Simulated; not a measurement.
## Pressure against volume in Cs2PdCl4

It was reached by relaxing an invented guess, and it needn't be the stable form of this composition.

Theory: DFT PBE, scalar-relativistic, plane waves, PAW. The final run on the 7-atom cell used 420 eV, a Γ-centred 6×6×6 mesh, 0.02 eV smearing and no spin polarisation.

```cif
data_structure
_symmetry_space_group_name_H-M 'I4/mmm'
_symmetry_Int_Tables_number 139
_cell_length_a 7.6714
_cell_length_b 7.6714
_cell_length_c 9.4496
_cell_angle_alpha 90.000
_cell_angle_beta 90.000
_cell_angle_gamma 90.000
_cell_volume 556.12
loop_
_atom_site_label
_atom_site_type_symbol
_atom_site_symmetry_multiplicity
_atom_site_Wyckoff_symbol
_atom_site_fract_x
_atom_site_fract_y
_atom_site_fract_z
_atom_site_occupancy
Cs1 Cs 4 d 0.00000 0.50000 0.25000 1
Pd1 Pd 2 a 0.00000 0.00000 0.00000 1
Cl1 Cl 8 h 0.21486 0.21486 0.00000 1
```

The cell was set to several volumes, with shape and atoms relaxed at each where symmetry leaves them free. Pressure is positive in compression, and energies count from the lowest row.

| row | V (Å³/atom) | P (GPa) | ΔE (meV/atom) | gap on mesh (eV) |
| --- | --- | --- | --- | --- |
| 1 | 34.956 | 1.54 | 20.0 | 1.70 |
| 2 | 36.148 | 1.05 | 10.5 | 1.72 |
| 3 | 37.339 | ? | ? | ? |
| 4 | 38.531 | 0.29 | 1.0 | 1.74 |
| 5 | 39.723 | -0.01 | 0.0 | 1.75 |
| 6 | 40.914 | -0.25 | 1.0 | 1.75 |
| 7 | 42.106 | -0.45 | 3.6 | 1.76 |
| 8 | 43.695 | -0.67 | 9.2 | 1.77 |

**Question.** Find B = −V·ΔP/ΔV from rows 4 and 6 and from rows 1 and 2, and from the two its slope B′ and its value B0 at zero pressure.

**Answer.** Rows 4 and 6 give −(38.531 + 40.914)/2 × (-0.25 − (0.29))/(40.914 − 38.531) = 9.0 GPa at a mean pressure of 0.02 GPa. Rows 1 and 2 give −(34.956 + 36.148)/2 × (1.05 − (1.54))/(36.148 − 34.956) = 14.6 GPa at a mean pressure of 1.29 GPa. So B′ = (14.6 − 9.0)/(1.29 − (0.02)) = 4.41 and B0 = 9.0 − 4.41 × (0.02) = 8.9 GPa. A third-order Birch–Murnaghan fit to all the energies gives B0 = 8.8 GPa and B′ = 4.8.

**Question.** Estimate the pressure and energy of row 3.

**Answer.** From row 5, V0 = 39.723 × (1 + (-0.01)/8.9) = 39.678 Å³/atom. Murnaghan's form P = (B0/B′)·[(V0/V)^B′ − 1] gives (8.9/4.41) × [(39.678/37.339)^4.41 − 1] = 0.62 GPa; the computed pressure is 0.64 GPa, so the estimate is off by -0.02 GPa. The work of compression from row 4, with the mean of the two pressures, gives ΔE = 1.0 + (0.62 + 0.29)/2 × (38.531 − 37.339)/160.2 × 1000 = 4.4 meV/atom (1 eV/Å³ = 160.2 GPa); the computed value is 4.3 meV/atom.

**Question.** Fit the gap against pressure through the other rows and estimate it at the computed pressure of row 3.

**Answer.** Over the 7 rows the mean pressure is 0.2143 GPa and the mean gap is 1.741 eV. The sums of products of deviations are S_xx = 3.951 and S_xy = -0.1164, so the slope is -0.1164/3.951 = -0.02946 (r = -0.99, rms misfit 0.00 eV). At 0.64 GPa the line gives 1.741 + (-0.02946) × (0.64 − 0.2143) = 1.73 eV. The computed value is 1.73 eV, so the line is off by 0.00 eV, no more than the largest miss among the fitted rows (0.00 eV).

Kohn–Sham gaps at this level usually fall short of measured ones. All volumes keep the k mesh of the relaxed cell. A later test with randomly moved atoms came back to the same energy, though modes that don't fit the test's cell weren't probed.

Wall-clock times with 7 atoms in the input, where recorded: PBE cell relaxation (2 runs), 24 to 60 s each; PBE fixed-volume relaxation (7 runs), 52 to 64 s each. They ran on one thread of Arm Neoverse V2. Launch command: `dft run input.yaml --threads 1 --pin off --max-ram 2560MiB --backend cpu --events-out ev --progress --plain --runs-dir out`. Each time covers all that its run computed. The hosts were shared, so the times are rough. The program was a development build.
